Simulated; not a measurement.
**Is this Tb2Tl stable against decomposition?**

Computed with DFT PBE, scalar-relativistic, plane waves, PAW, and for the lanthanide a 4f-in-core norm-conserving potential. No spin polarisation.

The zero of energy is the elements' standard structures at the same level; no fitted shifts are applied.

All energies are static (0 K, no zero-point motion). Spin–orbit coupling, which can matter for Tl, is left out.

The competitors are the elements and 5 reference phases of this chemical system (from databases or known types: Tb2Tl, Tb3Tl5, Tb5Tl3, TbTl, TbTl3), relaxed at the same level; other known phases may be missing.

The candidate was reached from: DyTe2 type (P4/nmm).

```xyz
6
Lattice="4.6252 0.0000 0.0000 0.0000 4.6252 0.0000 0.0000 0.0000 8.3602" Properties=species:S:1:pos:R:3 pbc="T T T"
Tb    0.0000    2.3126    2.9576
Tb    2.3126    0.0000    5.4025
Tb    0.0000    0.0000    0.0000
Tb    2.3126    2.3126    0.0000
Tl    0.0000    2.3126    6.0701
Tl    2.3126    0.0000    2.2901
```

Question: Is it stable, and against what?

Answer: Not stable. Its formation energy is -0.214 eV/atom. The lowest competing mixture at this composition is this:

```
 phase       space group             source  share of atoms  ΔE_f (eV/atom)
    Tb                 -            element          0.1111           0.000
Tb5Tl3  I4/mcm (No. 140)  Materials Project          0.8889          -0.311
```

The mixture lies at -0.276 eV/atom, and the candidate lies 62 meV/atom above it (63 meV/atom from unrounded values). The candidate matches no cell in the subsets of the Crystallography Open Database and the Materials Project at hand. It is metastable at best. Phonons aren't part of this comparison. 

The lanthanide is trivalent by construction, without f bands, f moments or other valences. The reference runs of the other elements, and any phases without the lanthanide, used 420 eV, which shifts energies against them by under 10 meV/atom. The lanthanide's reference is the lowest of its hcp, dhcp and fcc cells.
